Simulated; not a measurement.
YGe:
Space group Cmcm (No. 63); a = 4.298 Å, b = 10.758 Å, c = 3.963 Å, α = 90.00°, β = 90.00°, γ = 90.00°

```csv
atom,site,symmetry,x,y,z
Ge,4c,m2m,0.0000,0.4150,0.2500
Y,4c,m2m,0.0000,0.1384,0.2500
```
(The calculation used a cell of 4 atoms; values per cell refer to that cell.)

Relaxed at zero pressure with PBE in a plane-wave PAW code.

Question: The volume is raised by 9 % and shape and atoms relax at that volume. What pressure results, and how do the axes share the change?

Answer: -5.5 GPa; a 2.2 %, b 3.1 %, c 3.4 %; the energy rises by 39 meV/atom.

Question: Give the new structure.

Answer: 
Space group Cmcm (No. 63); a = 4.391 Å, b = 11.096 Å, c = 4.099 Å, α = β = γ = 90.00°

```csv
atom,site,symmetry,x,y,z
Ge,4c,m2m,0.0000,0.4138,0.2500
Y,4c,m2m,0.0000,0.1369,0.2500
```

The phase is kept; no other phase was compared at this pressure.

The cell is a constructed one: a structure type filled with these elements; the Crystallography Open Database copy checked does not list it. Whether it is the stable phase at ambient conditions was not checked. Symmetry was held in the PBE relaxation; whether a distortion lowers the energy is not shown. No spin polarisation was allowed. The volume moved by -16 % from the start of the relaxation.

Potentials: the later of the program's two PAW sets.
